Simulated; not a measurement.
Input file for the program:

Input:
```yaml
crystal:
  lattice:
    - [0.0, 7.3732847888, 7.3732847888]
    - [7.3732847888, 0.0, 7.3732847888]
    - [7.3732847888, 7.3732847888, 0.0]
  atoms:
    - { symbol: Si, position: [0.0, 0.0, 0.0] }
    - { symbol: Si, position: [0.25, 0.25, 0.25] }
    - { symbol: Si, position: [0.8895864392, 0.8895864392, 0.8895864392] }
    - { symbol: Si, position: [0.9187593175, 0.3604135608, 0.3604135608] }
    - { symbol: Si, position: [0.8895864392, 0.8895864392, 0.3312406825] }
    - { symbol: Si, position: [0.3604135608, 0.9187593175, 0.3604135608] }
    - { symbol: Si, position: [0.3312406825, 0.8895864392, 0.8895864392] }
    - { symbol: Si, position: [0.3604135608, 0.3604135608, 0.3604135608] }
    - { symbol: Si, position: [0.8895864392, 0.3312406825, 0.8895864392] }
    - { symbol: Si, position: [0.3604135608, 0.3604135608, 0.9187593175] }
    - { symbol: Si, position: [0.8644843901, 0.2528965421, 0.2528965421] }
    - { symbol: Si, position: [0.6202774742, 0.9971034579, 0.3855156099] }
    - { symbol: Si, position: [0.2528965421, 0.8644843901, 0.6297225258] }
    - { symbol: Si, position: [0.9971034579, 0.6202774742, 0.9971034579] }
    - { symbol: Si, position: [0.6297225258, 0.2528965421, 0.2528965421] }
    - { symbol: Si, position: [0.9971034579, 0.3855156099, 0.9971034579] }
    - { symbol: Si, position: [0.2528965421, 0.6297225258, 0.8644843901] }
    - { symbol: Si, position: [0.3855156099, 0.9971034579, 0.6202774742] }
    - { symbol: Si, position: [0.2528965421, 0.8644843901, 0.2528965421] }
    - { symbol: Si, position: [0.3855156099, 0.6202774742, 0.9971034579] }
    - { symbol: Si, position: [0.6297225258, 0.2528965421, 0.8644843901] }
    - { symbol: Si, position: [0.9971034579, 0.9971034579, 0.6202774742] }
    - { symbol: Si, position: [0.2528965421, 0.6297225258, 0.2528965421] }
    - { symbol: Si, position: [0.9971034579, 0.9971034579, 0.3855156099] }
    - { symbol: Si, position: [0.8644843901, 0.2528965421, 0.6297225258] }
    - { symbol: Si, position: [0.6202774742, 0.3855156099, 0.9971034579] }
    - { symbol: Si, position: [0.2528965421, 0.2528965421, 0.8644843901] }
    - { symbol: Si, position: [0.9971034579, 0.3855156099, 0.6202774742] }
    - { symbol: Si, position: [0.8644843901, 0.6297225258, 0.2528965421] }
    - { symbol: Si, position: [0.6202774742, 0.9971034579, 0.9971034579] }
    - { symbol: Si, position: [0.2528965421, 0.2528965421, 0.6297225258] }
    - { symbol: Si, position: [0.3855156099, 0.9971034579, 0.9971034579] }
    - { symbol: Si, position: [0.6297225258, 0.8644843901, 0.2528965421] }
    - { symbol: Si, position: [0.9971034579, 0.6202774742, 0.3855156099] }
kpoints:
  mp_grid: { grid: [4, 4, 4] }
basis: { xc_grid: 2 }
hamiltonian:
  xc: pbe
  pseudopotentials: { kind: paw }
scf:
  occupations: { method: gaussian, width: 0.01 }
relax:
  f_tol: 0.01
  max_steps: 60
  cell: { stress_tol: 0.008 }
output: { eigenvalues: true }
```

Output (shortened):

```
Pseudopotential: Si, paw, valence charge 4
Functional definition: PBE
Crystal: 34 atoms, lattice volume = 801.702 Å³
Basis set: ecut = 420 eV, 15593 PW (Γ), exchange–correlation on 144×144×144 points (8 copies of the dense FFT grid, shifted against one another)
Bands: 102, of which v1, the nominal top of the filled ones, is band 68 counted from 1 (67 counted from 0)
Symmetry: 48 space group operations
Space group: Fd-3m (ITA 227), of the structure as read, at distance tolerance 9.3e-5 Å
k-points: 8 of 64
SCF 1 converged in 8 iterations: F = -21606.029273 eV  dr2 = 2.34e-8
relax step   1: F+E_penalty+E_count = -21606.02927293 eV  Δ(F+E_penalty+E_count) = +0.000e0 eV  max|allowed force component| = 1.285e-2 eV/Å  Δτ_max = 0.0000 Å  P = -0.008 GPa  Ω = 801.702 Å³  (8 SCF iters, dr2 threshold 1.00e-7 eV, accepted)
Crystal: 34 atoms, lattice volume = 801.355 Å³
SCF 2 converged in 5 iterations: F = -21606.029749 eV  dr2 = 2.94e-9
relax step   2: F+E_penalty+E_count = -21606.02974890 eV  Δ(F+E_penalty+E_count) = -4.760e-4 eV  max|allowed force component| = 5.651e-3 eV/Å  Δτ_max = 0.0023 Å  P = -0.001 GPa  Ω = 801.355 Å³  energy of the carried Pulay correction = +4.094e-5 eV  (5 SCF …
Crystal: 34 atoms, lattice volume = 801.355 Å³
SCF 3 converged in 8 iterations: F = -21606.029699 eV  dr2 = 4.39e-12
relax step   3: F+E_penalty+E_count = -21606.02969851 eV  Δ(F+E_penalty+E_count) = +5.039e-5 eV  max|allowed force component| = 5.653e-3 eV/Å  Δτ_max = 0.0000 Å  P = -0.001 GPa  Ω = 801.355 Å³  stress off target by 1.37e-3 GPa  SCF on the basis re-selected at …
SCF converged after 8 iterations
Free energy (F): -21606.029699 eV
Harris-Foulkes:  -21606.029699 eV  (|F-HF|=1.46e-11)
Internal energy: -21606.029699 eV  (E = F + TS)
E sigma→0 (E₀):  -21606.029699 eV
Fermi energy:    4.668696 eV
--- Per-component energies (eV) ---
  E_band       = -39.024058
  E_kinetic    = 1354.467003
  E_local      = -2219.951292  (includes V_loc(G=0)·N_el)
  E_nonlocal   = 878.907757
  E_hartree    = 802.320316
  E_xc         = -1867.515160
  E_vxc        = -1576.950004  (∫ρ·V_xc dr)
  E_paw        = -17430.199732  (= ΣΔE_a)
  E_vpaw       = -80.138447  (= ΣTr[D̂ρ^β])
  E_aug_tail   = 0.000216  (compensation charges beyond the density's cutoff)
  E_ewald      = -3124.058808
  E_smearing   =  0.000000  (= −TS)
  E_closure    =  0.000000  (closes the sum)
  Σ components = -21606.029699   (vs F -21606.029699, Δ=0.00e0)
--- Forces (eV/Å), atoms counted from 1 ---
  atom   1  Si     0.00000000     0.00000000     0.00000000
  atom   2  Si     0.00000000     0.00000000     0.00000000
  atom   3  Si     0.00565305     0.00565305     0.00565305
  atom   4  Si    -0.00565305     0.00565305     0.00565305
  atom   5  Si    -0.00565305    -0.00565305     0.00565305
  atom   6  Si     0.00565305    -0.00565305     0.00565305
  atom   7  Si     0.00565305    -0.00565305    -0.00565305
  atom   8  Si    -0.00565305    -0.00565305    -0.00565305
  atom   9  Si    -0.00565305     0.00565305    -0.00565305
  atom  10  Si     0.00565305     0.00565305    -0.00565305
  atom  11  Si    -0.00193604    -0.00524050    -0.00524050
  atom  12  Si     0.00524050    -0.00193604    -0.00524050
  atom  13  Si     0.00193604     0.00524050    -0.00524050
  atom  14  Si    -0.00524050     0.00193604    -0.00524050
  atom  15  Si    -0.00193604     0.00524050     0.00524050
  atom  16  Si     0.00524050     0.00193604     0.00524050
  atom  17  Si     0.00193604    -0.00524050     0.00524050
  atom  18  Si    -0.00524050    -0.00193604     0.00524050
  atom  19  Si    -0.00524050    -0.00193604    -0.00524050
  atom  20  Si    -0.00524050     0.00524050    -0.00193604
  atom  21  Si    -0.00524050     0.00193604     0.00524050
  atom  22  Si    -0.00524050    -0.00524050     0.00193604
  atom  23  Si     0.00524050    -0.00193604     0.00524050
  atom  24  Si     0.00524050     0.00524050     0.00193604
  atom  25  Si     0.00524050     0.00193604    -0.00524050
  atom  26  Si     0.00524050    -0.00524050    -0.00193604
  atom  27  Si    -0.00524050    -0.00524050    -0.00193604
  atom  28  Si    -0.00193604    -0.00524050     0.00524050
  atom  29  Si     0.00524050    -0.00524050     0.00193604
  atom  30  Si     0.00193604    -0.00524050    -0.00524050
  atom  31  Si     0.00524050     0.00524050    -0.00193604
  atom  32  Si     0.00193604     0.00524050     0.00524050
  atom  33  Si    -0.00524050     0.00524050     0.00193604
  atom  34  Si    -0.00193604     0.00524050    -0.00524050
  max |Σ_I F_I| component: 2.26e-17 eV/Å
--- Stress (GPa, compression-positive) ---
       -0.001370       0.000000       0.000000
        0.000000      -0.001370       0.000000
        0.000000       0.000000      -0.001370
  P = ⅓ Tr σ = -0.0014 GPa (-0.014 kbar)
--- Band table (eV; the first three rows and the last of 8) ---
  k-point 0: bands = ["-7.2486", "-6.0041", "-6.0041", "-6.0041", "-5.5873", "-5.5873", "-5.5873", "-5.3879", "-5.3879", "-4.7623", "-4.5252", "-4.5252", "-4.5252", "-3.4160", "-3.4160", "-3.4160", "-2.8795", "-2.8795", "-2.7278", "-2.3105", "-1.5951", …
  k-point 1: bands = ["-7.1537", "-6.3576", "-6.0333", "-6.0333", "-5.7146", "-5.7146", "-5.4840", "-5.1684", "-5.1684", "-4.6301", "-4.3727", "-4.3727", "-4.2749", "-3.7479", "-3.7479", "-3.4021", "-2.8152", "-2.6603", "-2.6603", "-2.2748", "-2.2748", …
  k-point 2: bands = ["-6.9634", "-6.7037", "-6.0485", "-6.0485", "-5.8118", "-5.8118", "-5.4474", "-4.7258", "-4.7258", "-4.6867", "-4.6867", "-4.6440", "-3.6674", "-3.4831", "-3.4831", "-3.3878", "-3.2149", "-3.2149", "-3.1837", "-2.2205", "-2.2205", …
  k-point 7: bands = ["-6.7170", "-6.7170", "-6.4291", "-6.4291", "-5.4605", "-5.4605", "-5.3868", "-5.3868", "-4.4456", "-4.4456", "-4.4186", "-4.4186", "-3.8831", "-3.8831", "-3.4411", "-3.4411", "-3.2630", "-3.2630", "-2.6986", "-2.6986", "-2.2050", …
--- Relaxed structure (2 steps of the walk, 2 accepted, 1 SCFs on fresh bases) ---
  F+E_penalty+E_count = -21606.02969851 eV   max|allowed force component| = 5.653e-3 eV/Å   (the final SCF, on the basis selected at the relaxed cell)
  cell:  # Å, volume = 801.3551 Å³
    - [0.0, 7.372220981983534, 7.372220981983534]
    - [7.372220981983534, 0.0, 7.372220981983534]
    - [7.372220981983534, 7.372220981983534, 0.0]
  atoms:
    - { symbol: Si, position: [0.0, 0.0, 0.0] }
    - { symbol: Si, position: [0.25, 0.25, 0.25] }
    - { symbol: Si, position: [0.8896777251581919, 0.8896777251581919, 0.8896777251581919] }
    - { symbol: Si, position: [0.9190331754745753, 0.36032227484180823, 0.36032227484180823] }
    - { symbol: Si, position: [0.8896777251581919, 0.8896777251581919, 0.3309668245254246] }
    - { symbol: Si, position: [0.36032227484180823, 0.9190331754745753, 0.36032227484180823] }
    - { symbol: Si, position: [0.3309668245254246, 0.8896777251581919, 0.8896777251581918] }
    - { symbol: Si, position: [0.36032227484180823, 0.36032227484180823, 0.36032227484180823] }
    - { symbol: Si, position: [0.8896777251581919, 0.3309668245254246, 0.8896777251581918] }
    - { symbol: Si, position: [0.36032227484180823, 0.36032227484180823, 0.9190331754745753] }
    - { symbol: Si, position: [0.8644458074894839, 0.2528873283069138, 0.25288732830691374] }
    - { symbol: Si, position: [0.6202204641033116, 0.9971126716930863, 0.3855541925105158] }
    - { symbol: Si, position: [0.25288732830691363, 0.864445807489484, 0.6297795358966884] }
    - { symbol: Si, position: [0.9971126716930863, 0.6202204641033116, 0.9971126716930864] }
    - { symbol: Si, position: [0.6297795358966884, 0.2528873283069138, 0.25288732830691385] }
    - { symbol: Si, position: [0.9971126716930863, 0.3855541925105159, 0.9971126716930861] }
    - { symbol: Si, position: [0.25288732830691363, 0.6297795358966886, 0.864445807489484] }
    - { symbol: Si, position: [0.3855541925105159, 0.9971126716930863, 0.6202204641033117] }
    - { symbol: Si, position: [0.2528873283069138, 0.8644458074894839, 0.25288732830691374] }
    - { symbol: Si, position: [0.3855541925105159, 0.6202204641033116, 0.9971126716930863] }
    - { symbol: Si, position: [0.6297795358966886, 0.25288732830691363, 0.864445807489484] }
    - { symbol: Si, position: [0.9971126716930863, 0.9971126716930863, 0.6202204641033116] }
    - { symbol: Si, position: [0.2528873283069138, 0.6297795358966884, 0.25288732830691385] }
    - { symbol: Si, position: [0.9971126716930863, 0.9971126716930863, 0.3855541925105159] }
    - { symbol: Si, position: [0.864445807489484, 0.25288732830691363, 0.6297795358966884] }
    - { symbol: Si, position: [0.6202204641033116, 0.3855541925105159, 0.9971126716930863] }
    - { symbol: Si, position: [0.2528873283069138, 0.2528873283069138, 0.8644458074894839] }
    - { symbol: Si, position: [0.9971126716930863, 0.3855541925105159, 0.6202204641033117] }
    - { symbol: Si, position: [0.864445807489484, 0.6297795358966886, 0.25288732830691363] }
    - { symbol: Si, position: [0.6202204641033116, 0.9971126716930863, 0.9971126716930864] }
    - { symbol: Si, position: [0.2528873283069138, 0.2528873283069138, 0.6297795358966884] }
    - { symbol: Si, position: [0.3855541925105159, 0.9971126716930863, 0.9971126716930861] }
    - { symbol: Si, position: [0.6297795358966886, 0.864445807489484, 0.25288732830691363] }
    - { symbol: Si, position: [0.9971126716930863, 0.6202204641033116, 0.3855541925105158] }
```

Cost: about 2.4 core-minutes (a rough figure) on shared cores.

The workflow started from a Materials Project entry (that database holds measured and hypothetical structures alike). Its sites differ from those of the usual phase in this space group: another stacking or structure type. The PBE relaxation kept the symmetry of its start; its stability against distortions is not shown here.

Potentials: the later of the program's two PAW sets.

The program is a plane-wave DFT code.
